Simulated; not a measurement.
Space group C2/m (No. 12); a = 14.995 Å, b = 8.668 Å, c = 3.691 Å, α = γ = 90.00°, β = 99.03°

```
atom  site  symmetry       x       y       z
----  ----  --------  ------  ------  ------
C       8j         1  0.4537  0.3603  0.0107
C       4i         m  0.0939  0.0000  0.0149
S       8j         1  0.4026  0.1928  0.1379
S       4i         m  0.2108  0.0000  0.1430
Pt      2b       2/m  0.0000  0.5000  0.0000
Pt      4e        -1  0.2500  0.2500  0.0000
```

Task: Which lines does a powder of this crystal give with Co Kα radiation (λ = 1.79026 Å)?

Result: Simulated powder pattern, Co Kα, λ = 1.79026 Å (kinematic, ideal powder, no thermal factors, no anomalous dispersion; the 30 strongest lines at most, above 1 %, up to 2θ = 90°):

```
2θ (°)  d (Å)  I/Imax (%)       hkl
------  -----  ----------  --------
13.74   7.481          43     (110)
13.89   7.405          18     (200)
23.84   4.334          11     (020)
24.09   4.290          22     (310)
27.69   3.740          80     (220)
27.98   3.702          44     (400)
28.43   3.645         100     (001)
29.68   3.495         7.4  (-2 0 1)
32.71   3.179          13     (111)
34.89   2.986         8.0  (-3 1 1)
36.89   2.829          15  (-4 0 1)
38.42   2.721          58  (-2 2 1)
41.74   2.513          22     (221)
42.07   2.494          10     (330)
43.51   2.415          22     (401)
48.80   2.167          16     (040)
49.33   2.145          31     (620)
49.49   2.139          11  (-3 3 1)
54.06   1.970          23  (-6 2 1)
57.19   1.870          17     (440)
57.44   1.863          18     (041)
57.83   1.851         7.4     (800)
58.83   1.823         8.2     (002)
60.90   1.766         7.5  (-8 0 1)
61.63   1.747          15     (621)
62.71   1.720          11  (-4 4 1)
63.88   1.692          18  (-2 2 2)
67.42   1.613          12     (441)
68.54   1.590         7.0     (222)
73.68   1.493         8.0  (-6 2 2)
```

Relaxed structure: PBE+D3(BJ), not spin-polarised. These elements were put into this structure type; it need not be a real phase. By spglib and pymatgen, symprec 0.01 Å.
